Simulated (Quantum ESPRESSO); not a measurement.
Simulation results for Si4GeAsN (made-up cell, one site empty)

All values are calculated (Quantum ESPRESSO 7.5). Calculation on a made-up crystal cell, not a measurement: periodic Kohn-Sham density functional theory in plane waves with PseudoDojo standard norm-conserving scalar-relativistic pseudopotentials, each functional with its own files (v0.5 for PBE, v0.4.1 for LDA and PBEsol), no spin polarisation, no spin-orbit coupling, atoms not relaxed, stress positive in tension, energies less a fixed whole-eV offset for each atom's element; levels are Kohn-Sham levels at fractions of this cell's reciprocal vectors, counted from the reference band (half the neutral cell's valence electrons, rounded up) at Gamma; error bars cover cutoff and k-mesh only, not smearing or the files; each bar is the largest change over components, and at least 0.002 eV, 0.002 eV per angstrom or 0.02 GPa; added strain carries the atoms with the cell, and shear is the tensor component; energies are for the whole cell, and the offsets were chosen from early runs and are not element reference energies; machines and their load varied, so run times do not measure scaling.

### Si4GeAsN (made-up cell, one site empty)

```
cell vectors (Å)
   5.1407     0.0139     0.0766
   0.0139     5.0570    -0.0660
   0.0766    -0.0660     5.1393
atoms (fractions of the cell vectors)
Ge  0.02220  0.00122  0.01510
Si -0.00355  0.48115  0.50344
Si  0.50005 -0.02200  0.49247
Si  0.50319  0.47900 -0.01964
As  0.23471  0.25146  0.22988
N   0.26640  0.76124  0.75007
Si  0.75349  0.76278  0.23259
```

| Item | Value |
| --- | --- |
| lattice type | zincblende/diamond |
| empty site | 7 |
| functional | pbe |
| cutoff | 1143 eV |
| fermi dirac smearing | 0.1 eV |
| scf tolerance | 1e-07 eV |
| electrons removed | 0 |
| run command | mpirun -np 4 pw.x -nk 4 -in in |
| run processor | AMD EPYC, Zen 5 class, virtual cores |
| k mesh | 6 x 6 x 6, shifted by half a step |
| free energy less offsets | 7.535 eV |
| scf iterations | 12 |
| smearing term minus ts | -0.1158 eV |
| pressure | 10.16 GPa |
| stress xx | -12.36 GPa |
| stress yy | -9.339 GPa |
| stress zz | -8.788 GPa |
| stress yz | -9.084 GPa |
| stress xz | 3.513 GPa |
| stress xy | -6.102 GPa |
| fermi level | 0.06628 eV |
| reference band | 25 |
| error bar energy | 0.00384 eV |
| error bar stress | 0.04385 GPa |
| error bar force | 0.006694 eV/Å |
| error bar next band up | 0.002 eV |
| error bar fermi level | 0.008385 eV |
| error bars from | tighter rerun of a related cell |
| wall time of scf and band steps on a shared machine | 105 s |

Atoms:
```csv
atoms element,atom site,atom energy offset (eV)
Ge,1,-2430
Si,2,-115
Si,3,-115
Si,4,-115
As,5,-2887
N,6,-283
Si,8,-115
```

Forces:
```csv
site,x (eV/Å),y (eV/Å),z (eV/Å)
1,-2.637,-3.584,-7.608
2,-1.753,2.113,3.577
3,-2.252,1.188,3.994
4,1.141,1.571,-3.482
5,4.953,2.545,3.873
6,0.5614,-0.4512,-0.6196
8,-0.01305,-3.382,0.2659
```

Levels:
```csv
level k point,next band up (eV)
Gamma,0.3873
"(1/2,1/2,1/2)",1.001
"(0.15,0,0)",0.4109
"(0,0.15,0)",0.2743
"(0,0,0.15)",0.3296
```
